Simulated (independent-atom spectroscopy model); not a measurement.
Angle-resolved photoemission from 0.35 nm Ru on InP

Model calculation of the angle-resolved photoelectron peak ratio of a uniform film on a substrate, with effective attenuation lengths from TPP-2M inelastic mean free paths (nominal band gaps) corrected for elastic scattering by the single-scattering albedo, Dirac-Hartree-Slater cross sections, magic-angle geometry in the dipole approximation. Angles are from the surface normal. Film Ru (11.23 g/cm³) on InP (4.81 g/cm³), photon energy 5414.7 eV, peaks Ru 2p3/2 (film) and In 2p3/2 (substrate).

Attenuation lengths: 2.57 nm for the film peak in the film, 1.77 nm for the substrate peak in the film and 2.98 nm in the substrate.

The ratio is R = R∞·[1 − exp(−d/(L_f cos θ))]/exp(−d/(L_s cos θ)), with L_f and L_s the first two lengths and R∞ = 1.875 the ratio of the bulk signals, which holds the third.

```
emission angle (°)  film/substrate ratio
                 0                 0.291
                10                 0.297
                20                 0.313
                30                 0.343
                40                 0.396
                45                 0.435
                50                 0.488
                55                 0.561
```
